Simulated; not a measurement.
# CoGe2 and its competing phases

Level of theory: DFT PBE, scalar-relativistic, plane waves, PAW. Settings: cutoff 420 eV, Γ-centred meshes spaced at most about 0.3 Å⁻¹, and about 0.25 Å⁻¹ or finer for metals (2π included), Gaussian smearing. No spin polarisation.

The zero of energy is the elements' standard structures at the same level; no fitted shifts are applied.

These are static total energies at zero pressure.

The competitors are the elements and 5 reference phases of this chemical system (from databases or known types: Co2Ge, Co3Ge2, Co4Ge, CoGe, CoGe2), relaxed at the same level; other known phases may be missing.

The candidate was reached from: SiO2 type (Fd-3m).

```xyz
6
Lattice="0.0000 4.9931 4.9931 4.9931 0.0000 4.9931 4.9931 4.9931 0.0000" Properties=species:S:1:pos:R:3 pbc="T T T"
Co    0.0000    0.0000    0.0000
Co    2.4966    2.4966    2.4966
Ge    1.2483    1.2483    1.2483
Ge    1.2483    3.7448    3.7448
Ge    3.7448    3.7448    1.2483
Ge    3.7448    1.2483    3.7448
```

Question: Is it stable, and against what?

Answer: Not the lowest form: another structure of the same formula lies lower. Its formation energy is 0.506 eV/atom. The lowest competing phase at this composition is this:

```tsv
phase	space group	source	share of atoms	ΔE_f (eV/atom)
CoGe2	Cmce (No. 64)	Materials Project	1.0000	-0.146
```

The candidate lies 0.65 eV/atom above this phase. The candidate matches no cell in the subsets of the Crystallography Open Database and the Materials Project at hand. The margin is far too high for a likely synthesis. It has the beta-cristobalite type.
